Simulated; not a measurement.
The relaxed structure here is a generated cell of HfN: the first start was made by a random draw of sites in a space group, and the end was not matched to a known phase here, so it may be hypothetical. Known forms of HfN include space group No. 225.

The end point of a relaxation of HfN. Space group P4₂/mmc (No. 131). All values below come from PBE (plane waves to 420 eV, PAW, scalar-relativistic).

```cif
data_Hf2N2
_chemical_formula_sum 'Hf2 N2'
_space_group_name_H-M_alt 'P 1'
_space_group_IT_number 1
_cell_length_a 3.12463
_cell_length_b 3.12463
_cell_length_c 6.01567
_cell_angle_alpha 90.000
_cell_angle_beta 90.000
_cell_angle_gamma 90.000
loop_
_space_group_symop_operation_xyz
  'x, y, z'
loop_
_atom_site_label
_atom_site_type_symbol
_atom_site_fract_x
_atom_site_fract_y
_atom_site_fract_z
_atom_site_occupancy
Hf1 Hf 0.00000 0.00000 0.75000 1
Hf2 Hf 0.00000 0.00000 0.25000 1
N1 N 0.00000 0.50000 0.00000 1
N2 N 0.50000 0.00000 0.50000 1
```

```json
{
  "volume_per_atom": "14.68 Å³",
  "band_gap": "zero (metallic)",
  "Density of states at the Fermi level": "about 0.62 states/eV/atom (0.05 eV Fermi–Dirac broadening, 15×15×8 k-mesh)",
  "shortest_distances": "Hf–N 2.17 Å; Hf–Hf 3.01 Å; N–N 3.12 Å",
  "k-mesh": "15×15×8"
}
```

Band energies at high-symmetry points (eV from the Fermi level; labels of this space group; no spin-orbit coupling), from −5 eV up to 4.2 eV:

```tsv
point	energies
Γ	-4.47 -4.47 -2.49 -1.64 -1.64 -1.64 0.86 2.81 3.47
X	-4.33 -4.00 -2.17 -1.02 2.61 2.62 3.71 3.75 3.76 3.77
M	-3.96 -3.96 -3.20 -2.98 -1.45 0.00 0.00 3.61
Z	-4.12 -4.12 -2.22 -2.22 -1.29 -1.29 1.61 1.61 3.93 3.93
R	-4.65 -4.08 -3.86 -2.13 -0.46 2.16 2.34 2.63 3.11 3.97
A	-4.87 -4.87 -4.21 -4.21 0.49 0.49 1.41 1.41
```

No spin polarisation in the result.

The run could not lose the symmetry of its start, so the end can be a saddle point.

All atoms sit on sites fixed by symmetry, so only the cell could relax.
